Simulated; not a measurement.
HfO2:
```
HfO2
1.0
    0.00000     2.50089     2.50089
    2.50089     0.00000     2.50089
    2.50089     2.50089     0.00000
Hf O
1 2
Direct
  0.00000   0.00000   0.00000
  0.75000   0.75000   0.75000
  0.25000   0.25000   0.25000
```

This is the LDA-relaxed structure.

Problem. All from the unnamed program at the LDA level (PAW), unless another level is named. Predict the electronic dielectric constant ε∞ (DFPT).

Solution. 5.40.

Problem. And the static dielectric constant ε0 (ions relaxed, cell fixed)?

Solution. 34.8.

Problem. And the Born charges (a third of the trace)?

Solution. Hf +5.59, O -2.79 e.

Space group Fm-3m (fluorite). This is a known high-temperature phase of the composition, computed here at zero pressure and temperature. Symmetry was held in the LDA relaxation. At this level the phase is dynamically unstable (imaginary phonons). No spin polarisation was allowed. Scalar-relativistic: spin–orbit coupling is off unless named, which matters more the heavier the elements.

Potentials: the earlier of the program's two PAW sets. The files were generated under PBE; for other functionals the program regenerates the frozen cores, and for LDA and PBEsol the local potential too.
